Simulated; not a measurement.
Crystals of one structure type (zinc blende) and one family of elements, relaxed and computed with an electronic-structure code at the r²SCAN level (PAW).

```csv
crystal,V (Å³/atom),"highest Γ mode, no LO–TO term (cm⁻¹)"
BN,5.88,1044
BP,11.67,818
BAs,13.69,697
GaP,20.25,360
InP,25.76,296
InAs,28.49,?
GaSb,28.81,224
```

### Question
Fit a straight line to ln ω against ln V and predict the withheld value.

### Answer
Least squares on the 6 shown rows: ln ω = -1.00 × ln V + (8.943), with a scatter of 17 %. For InAs this gives 269. The run itself gave 210, which is lower than the fit by more than the scatter: volume alone leaves out the atoms' masses.

All cells were relaxed under the symmetry of their starts (and spin orders); stability against distortions was not tested throughout. Spin–orbit coupling is left out wherever it is not named.

Potentials: the later of the program's two PAW sets.
